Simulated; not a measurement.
MgS:
```yaml
crystal:
  lattice:
    - [0.00000, 2.59090, 2.59090]
    - [2.59090, 0.00000, 2.59090]
    - [2.59090, 2.59090, 0.00000]
  atoms:
    - { symbol: Mg, position: [0.00000, 0.00000, 0.00000] }
    - { symbol: S, position: [0.50000, 0.50000, 0.50000] }
```

This is the PBEsol-relaxed structure.

### Question
All from PBEsol in a plane-wave PAW code, unless another level is named. Predict the smallest direct gap on the standard path.

### Answer
3.69 eV.

### Question
What about the band gap?

### Answer
2.73 eV (indirect).

### Question
Predict the weight of the valence-edge state by species (Voronoi cells).

### Answer
S 89 %, Mg 11 %.

### Question
Predict the valence-band maximum.

### Answer
at Γ.

Space group Fm-3m (rock salt). Symmetry was held in the PBEsol relaxation; phonons on a q-mesh show no instability.

Potentials: the earlier of the program's two PAW sets. The files were generated under PBE; for other functionals the program regenerates the frozen cores, and for LDA and PBEsol the local potential too.
